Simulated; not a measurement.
HgBr₂:
```
HgBr2
1.0
    2.27525    -3.43387     0.00000
    2.27525     3.43387     0.00000
    0.00000     0.00000    12.60079
Hg Br
2 4
Cartesian
  2.27525   2.31229   6.35023
  2.27525  -2.31229   0.04984
  2.27525  -2.68933   7.99077
  2.27525   2.68933   1.69038
  2.27525  -0.44296  11.01179
  2.27525   0.44296   4.71139
```

Relaxed with r²SCAN+D4. Special points in fractions of this cell's reciprocal vectors: Γ (0.000, 0.000, 0.000); Y (-0.500, 0.500, 0.000); C0 (-0.360, 0.640, 0.000); Σ0 (0.360, 0.360, 0.000); Z (0.000, 0.000, 0.500); A0 (0.360, 0.360, 0.500); E0 (-0.360, 0.640, 0.500); T (-0.500, 0.500, 0.500); S (0.000, 0.500, 0.000); R (0.000, 0.500, 0.500).

Task: List the band energies nearest the valence-band maximum at these points for DFT-r²SCAN+D4 with PAW potentials.

Result: In eV from the valence-band maximum; about four levels below and three above (degenerate sets whole), none deeper than 8.9 eV; points with the same levels are listed once.

| k | below | above |
|---|---|---|
| Γ | -0.34 -0.26 -0.05 -0.04 | 2.75 3.83 5.57 |
| Y | -0.70 -0.31 -0.28 -0.09 | 3.22 3.47 6.02 |
| C0 | -0.78 -0.62 -0.51 -0.01 | 3.52 3.77 6.99 |
| Z | -0.31 -0.31 0.00 0.00 | 3.28 3.28 5.62 5.62 |
| A0 | -0.71 -0.71 -0.21 -0.21 | 3.63 3.63 6.96 6.96 |
| T | -0.48 -0.48 -0.25 -0.25 | 3.39 3.39 6.19 6.19 |
| S | -0.51 -0.38 -0.15 -0.07 | 3.32 3.63 5.85 |
| R | -0.56 -0.56 -0.13 -0.13 | 3.52 3.52 5.95 5.95 |

Space group Cmc2_1. The workflow started from an entry of the Crystallography Open Database (COD). Its standing as an ambient phase is unchecked. The r²SCAN+D4 relaxation kept the symmetry of its start; whether a distortion lowers the energy is not shown. Scalar-relativistic: spin–orbit coupling is off unless named, which matters more the heavier the elements.

Potentials: the later of the program's two PAW sets.
